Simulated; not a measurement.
Level of theory: DFT, PBEsol, scalar-relativistic, collinear spin; plane waves to 420 eV with PAW datasets, 8×8×10 k-mesh, Gaussian smearing of 0.05 eV. The datasets are the program's generated set soft_2.

A compound XRuSi has these computed properties.

```
Space group                                           : P-6m2 (No. 187)
Conventional cell                                     : a = 4.324 Å, b = 4.324 Å, c = 3.293 Å, α = 90.00°, β = 90.00°, γ = 120.00°
Volume                                                : 17.77 Å³/atom
Band gap                                              : zero (metallic)
Density of states at the Fermi level                  : 1.2 states/(eV·atom)
Magnetic state                                        : non-magnetic (the starting moments died out)
Site spin moments                                     : none
f electrons (orthogonalised atomic orbitals)          : X 1.72
Formation energy from the elements (0 K, uncorrected) : -0.66 eV/atom
```

Sites: X on 1a, Ru on 1f, Si on 1d.

Which element is X?
A. Bi
B. Fr
C. Pa
D. Ac

C. X is Pa, so the compound is PaRuSi.

This is a trial structure made by placing the elements on a prototype's sites, so it needn't be the stable form.

For elements this heavy, spin–orbit coupling would shift levels and gaps; it isn't included here. The starting moments died out; a magnetic state reached from other starts isn't excluded.

The run behind this (3 atoms in its input, 2 SCF iterations) took 55 s of wall time on 4 threads (processor not recorded). Command: `dft run input.yaml --threads 4 --pin off --max-ram 4096MiB --backend cpu --events-out ev --progress --plain --runs-dir out`. The program was a development build.
